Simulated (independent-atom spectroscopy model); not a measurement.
Calculated: angle-resolved photoelectron peak ratio of a uniform film on a substrate, with effective attenuation lengths from TPP-2M inelastic mean free paths (nominal band gaps) corrected for elastic scattering by the single-scattering albedo, Dirac-Hartree-Slater cross sections, magic-angle geometry in the dipole approximation. Angles are from the surface normal. Film MgF₂ (2.81 g/cm³) on Si (2.33 g/cm³), photon energy 1486.7 eV, peaks Mg 1s (film) and Si 2s (substrate).

Attenuation lengths: 0.703 nm for the film peak in the film, 3.43 nm for the substrate peak in the film and 2.75 nm in the substrate.

Q: The model is R = R∞·[1 − exp(−d/(L_f cos θ))]/exp(−d/(L_s cos θ)), with L_f and L_s the lengths of the film and substrate peaks in the film, and R∞ = 1.667 the ratio of the two bulk signals. How thick is the film?

```csv
emission angle (°),film/substrate ratio
0,3.95
10,4.00
20,4.19
30,4.55
40,5.21
45,5.74
50,6.50
55,7.67
```

A: d = 3.0 nm. At normal emission 1 − exp(−d/L_f) = 0.986 and exp(−d/L_s) = 0.417, which gives R ≈ 3.95.
